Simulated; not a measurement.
A run. Input:

Input:
```yaml
crystal:
  lattice:
    - [2.73145, 0.0, 0.0]
    - [0.0, 2.73145, 0.0]
    - [0.0, 0.0, 3.78559]
  atoms:
    - { symbol: Ir, position: [0.0, 0.0, 0.0] }
    - { symbol: Mo, position: [0.5, 0.5, 0.5] }
kpoints:
  mp_grid: { grid: [12, 12, 9] }
basis: { xc_grid: 2 }
hamiltonian:
  xc: pbe
  pseudopotentials: { kind: paw }
scf:
  occupations: { method: gaussian, width: 0.1 }
relax:
  f_tol: 0.02
  max_steps: 150
  cell: {}
output: { eigenvalues: true }
```

Output (shortened):

```
Pseudopotential: Ir, paw, valence charge 17
Pseudopotential: Mo, paw, valence charge 14
Functional definition: PBE
Crystal: 2 atoms, lattice volume = 28.244 Å³
Basis set: ecut = 420 eV, 561 PW (Γ), exchange–correlation on 40×40×54 points (8 copies of the dense FFT grid, shifted against one another)
Bands: 20, of which v1, the nominal top of the filled ones, is band 16 counted from 1 (15 counted from 0)
Symmetry: 16 space group operations
Space group: P4/mmm (ITA 123), of the structure as read, at distance tolerance 3.0e-5 Å
k-points: 140 of 1296
SCF 1 converged in 6 iterations: F = -16891.815731 eV  dr2 = 4.35e-9
relax step   1: F+E_penalty+E_count = -16891.81573095 eV  Δ(F+E_penalty+E_count) = +0.000e0 eV  max|allowed force component| = 0.0 eV/Å  Δτ_max = 0.0000 Å  P = +21.354 GPa  Ω = 28.244 Å³  (6 SCF iters, dr2 threshold 1.00e-7 eV, accepted)
Crystal: 2 atoms, lattice volume = 31.236 Å³
Basis set: ecut = 420 eV, 609 PW (Γ), exchange–correlation on 40×40×54 points (8 copies of the dense FFT grid, shifted against one another)
SCF 2 converged in 6 iterations: F = -16891.885968 eV  dr2 = 6.28e-10
relax step   2: F+E_penalty+E_count = -16891.88596834 eV  Δ(F+E_penalty+E_count) = -7.024e-2 eV  max|allowed force component| = 0.0 eV/Å  Δτ_max = 0.0000 Å  P = -11.712 GPa  Ω = 31.236 Å³  energy of the carried Pulay correction = -1.292e-3 eV  (6 SCF iters, …
Crystal: 2 atoms, lattice volume = 30.073 Å³
Basis set: ecut = 420 eV, 593 PW (Γ), exchange–correlation on 40×40×54 points (8 copies of the dense FFT grid, shifted against one another)
SCF 3 converged in 6 iterations: F = -16891.933989 eV  dr2 = 5.17e-10
relax step   3: F+E_penalty+E_count = -16891.93398937 eV  Δ(F+E_penalty+E_count) = -4.802e-2 eV  max|allowed force component| = 0.0 eV/Å  Δτ_max = 0.0000 Å  P = -1.141 GPa  Ω = 30.073 Å³  energy of the carried Pulay correction = -8.087e-4 eV  (6 SCF iters, …
Crystal: 2 atoms, lattice volume = 29.957 Å³
Basis set: ecut = 420 eV, 585 PW (Γ), exchange–correlation on 40×40×54 points (8 copies of the dense FFT grid, shifted against one another)
SCF 4 converged in 6 iterations: F = -16891.934895 eV  dr2 = 1.24e-11
relax step   4: F+E_penalty+E_count = -16891.93489529 eV  Δ(F+E_penalty+E_count) = -9.059e-4 eV  max|allowed force component| = 0.0 eV/Å  Δτ_max = 0.0000 Å  P = +0.080 GPa  Ω = 29.957 Å³  energy of the carried Pulay correction = -7.579e-4 eV  (6 SCF iters, …
Crystal: 2 atoms, lattice volume = 29.964 Å³
SCF 5 converged in 6 iterations: F = -16891.934895 eV  dr2 = 4.71e-14
relax step   5: F+E_penalty+E_count = -16891.93489546 eV  Δ(F+E_penalty+E_count) = -1.679e-7 eV  max|allowed force component| = 0.0 eV/Å  Δτ_max = 0.0000 Å  P = +0.001 GPa  Ω = 29.964 Å³  energy of the carried Pulay correction = -7.612e-4 eV  (6 SCF iters, …
Crystal: 2 atoms, lattice volume = 29.964 Å³
SCF 6 converged in 6 iterations: F = -16891.935503 eV  dr2 = 1.00e-13
relax step   6: F+E_penalty+E_count = -16891.93550263 eV  Δ(F+E_penalty+E_count) = -6.072e-4 eV  max|allowed force component| = 0.0 eV/Å  Δτ_max = 0.0000 Å  P = -0.022 GPa  Ω = 29.964 Å³  stress off target by 2.31e-2 GPa  SCF on the basis re-selected at this …
SCF converged after 6 iterations
Free energy (F): -16891.935503 eV
Harris-Foulkes:  -16891.935503 eV  (|F-HF|=7.28e-12)
Internal energy: -16891.928740 eV  (E = F + TS)
E sigma→0 (E₀):  -16891.932121 eV
Entropy (-TS):   -0.006762 eV (-3.381 meV/atom)
Fermi energy:    22.952048 eV
--- Per-component energies (eV) ---
  E_band       = -153.181133
  E_kinetic    = 1062.815295
  E_local      = -1917.320113  (includes V_loc(G=0)·N_el)
  E_nonlocal   = 214.658179
  E_hartree    = 695.750646
  E_xc         = -451.710907
  E_vxc        = -529.455824  (∫ρ·V_xc dr)
  E_paw        = -12424.315036  (= ΣΔE_a)
  E_vpaw       = -375.380061  (= ΣTr[D̂ρ^β])
  E_aug_tail   = 0.000096  (compensation charges beyond the density's cutoff)
  E_ewald      = -4071.806900
  E_smearing   = -0.006762  (= −TS)
  E_closure    = 0.000000  (closes the sum)
  Σ components = -16891.935503   (vs F -16891.935503, Δ=0.00e0)
--- Forces (eV/Å), atoms counted from 1 ---
  atom   1  Ir     0.00000000     0.00000000     0.00000000
  atom   2  Mo     0.00000000     0.00000000     0.00000000
  max |Σ_I F_I| component: 0.0 eV/Å
--- Stress (GPa, compression-positive) ---
       -0.023139       0.000000       0.000000
        0.000000      -0.023139       0.000000
        0.000000       0.000000      -0.019702
  P = ⅓ Tr σ = -0.0220 GPa (-0.220 kbar)
--- Band table (eV; the first three rows and the last of 140) ---
  k-point 0: bands = ["-69.3588", "-38.3211", "-26.2681", "-26.0607", "-26.0607", "-12.4291", "-11.9036", "-11.9036", "13.8956", "16.5150", "16.9498", "20.3960", "20.3960", "20.8034", "22.7397", "23.3073", "25.8205", "26.0110", "26.2308", "26.2308"]
  k-point 1: bands = ["-69.3588", "-38.3214", "-26.2669", "-26.0606", "-26.0606", "-12.4368", "-11.9043", "-11.9043", "14.0624", "16.6173", "17.0176", "20.4861", "20.4861", "20.6671", "22.7683", "23.1075", "25.2520", "25.9299", "25.9299", "25.9631"]
  k-point 2: bands = ["-69.3588", "-38.3221", "-26.2637", "-26.0603", "-26.0603", "-12.4562", "-11.9060", "-11.9060", "14.5332", "16.9019", "17.2109", "20.3066", "20.7458", "20.7458", "22.5027", "22.8441", "24.0474", "25.2050", "25.2050", "25.8385"]
  k-point 139: bands = ["-69.3245", "-38.1265", "-26.3710", "-26.3710", "-26.1955", "-12.6551", "-12.6551", "-12.2859", "17.5758", "18.3894", "18.8386", "18.8386", "20.3296", "20.3296", "21.5704", "23.9808", "24.6241", "27.4277", "30.6836", "32.2121"]
--- Relaxed structure (5 steps of the walk, 5 accepted, 1 SCFs on fresh bases) ---
  F+E_penalty+E_count = -16891.93550263 eV   max|allowed force component| = 0.0 eV/Å   (the final SCF, on the basis selected at the relaxed cell)
  cell:  # Å, volume = 29.9643 Å³
    - [2.7642958044044343, 0.0, 0.0]
    - [0.0, 2.7642958044044343, 0.0]
    - [0.0, 0.0, 3.921346310766437]
  atoms:
    - { symbol: Ir, position: [0.0, 0.0, 0.0] }
    - { symbol: Mo, position: [0.5, 0.5, 0.5] }
```

Cost: roughly 21 core-seconds on shared cores.

The start of the workflow was typed in or built on a structure type; neither database checked (COD, Materials Project) lists it. COD files the formula under space group No. 51. Its standing as an ambient phase is unchecked. The cell was relaxed with PBE under the symmetry of its start; its stability against distortions is not shown here. The run is not spin-polarised. Spin–orbit coupling is left out wherever it is not named.

Potentials: the later of the program's two PAW sets.

The program is a plane-wave DFT code.
